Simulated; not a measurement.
Data:

Ca3SnO:
```
Ca3SnO
1.0
    4.84409     0.00000     0.00000
    0.00000     4.84409     0.00000
    0.00000     0.00000     4.84409
Ca Sn O
3 1 1
Direct
  0.50000   0.00000   0.50000
  0.00000   0.50000   0.50000
  0.50000   0.50000   0.00000
  0.00000   0.00000   0.00000
  0.50000   0.50000   0.50000
```

This is the PBE-relaxed structure.

Task: All from the unnamed program at the PBE level (PAW), unless another level is named. Estimate the electronic character.

Result: no gap, with almost no states at the Fermi level (zero-gap or semimetallic).

Task: What about the formation energy from the elements (no fitted shifts)?

Result: -1.62 eV/atom.

Space group Pm-3m (anti-perovskite). The first step of the workflow began from a Materials Project structure, measured or hypothetical; the Crystallography Open Database files this formula in space group No. 221, but the cells were not matched. Whether it is the stable phase at ambient conditions was not checked. The PBE relaxation kept the symmetry of its start; whether a distortion lowers the energy is not shown. The references are the lowest solids computed at this level, not always the standard phases (solids in place of the gases). Spin–orbit coupling is left out wherever it is not named.

Potentials: the later of the program's two PAW sets.
